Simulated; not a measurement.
With LDA in a plane-wave PAW code, ZrPbO₃ in the cubic perovskite structure (Pm-3m) relaxes to a = 4.108 Å. Zr has 6 nearest neighbours from 2.05 Å (octahedral); O has 2 nearest neighbours from 2.05 Å (linear). Its formation energy from the elements is -2.53 eV/atom, with no fitted shifts.

The Kohn–Sham gap is 2.36 eV (direct). The valence maximum lies at X and the conduction minimum at X (3 equivalent valleys). Electrons at the band edge weigh 0.18, 0.33, 0.33 mₑ (principal values). The hole mass is 0.24, 0.77, 0.77 mₑ (principal values).

The bulk modulus is 181 GPa. The relaxed-ion elastic constants in GPa are C11 = 352, C12 = 96.2, C44 = 65.6. The elastic constants imply a Debye temperature near 445 K. Perturbation theory gives ε∞ = 6.94. Born charges are Zr +5.91, Pb +3.92, O -3.28 e. The phonon dispersion is unstable, down to 187i cm⁻¹. Without the LO–TO term the highest mode at Γ lies at 17.31 THz.

The workflow started from a Materials Project entry (that database holds measured and hypothetical structures alike); the Crystallography Open Database copy checked does not list it. COD files the formula under space group No. 38, 55, so this cell is another polymorph or a model. Whether it is the stable phase at ambient conditions was not checked. The cell was relaxed with LDA under the symmetry of its start. No spin polarisation was allowed. The references are the lowest solids computed at this level, not always the standard phases (solids in place of the gases). Spin–orbit coupling is left out wherever it is not named.

Potentials: the later of the program's two PAW sets.
